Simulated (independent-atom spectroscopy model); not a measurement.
**X-ray fluorescence of InNi₂SbO₆**

Material: InNi₂SbO₆, density 6.504 g/cm³ (from a DFT-relaxed cell). Simulated primary fluorescence of a thick homogeneous sample (Sherman equation, xraylib cascade cross sections); no secondary enhancement or detector response. Only a fixed set of main lines is modelled (Kα, Kβ; from Sc Lℓ, Lη, Lα, Lβ1-4,6,15, Lγ1-3; from Gd Mα and Mβ, which are rough), and Siegbahn partners within 80 eV are merged at their weighted mean. Lines under 1 keV or 0.3 % are left out.

Conditions: 59.54 keV photons, incidence 30°, take-off 60° from the surface.

```csv
energy (keV),assignment,relative intensity,depth (μm)
3.604,"Sb Lα1,2",0.47,3.8
7.472,"Ni Kα1,2",1.4,7.3
24.002,In Kα2,39.1,70
24.210,In Kα1,74.4,71
26.111,Sb Kα2,52.8,81
26.359,Sb Kα1,100.0,82
27.263,"In Kβ1,3",25.1,86
27.863,In Kβ2,4.7,89
29.710,"Sb Kβ1,3",20.8,60
30.393,Sb Kβ2,4.2,62
```

The depth is the 1/e sampling depth of each line in this geometry.

Question: How do the shares of the listed intensity compare with the atomic fractions?

Answer: Sb: 55.2 % of the intensity, 10.0 % of the atoms; In: 44.4 % of the intensity, 10.0 % of the atoms; Ni: 0.4 % of the intensity, 20.0 % of the atoms. Excitation, fluorescence yield and absorption in the matrix differ from line to line. No peak is listed for O (not excited, outside the range or under the cut).
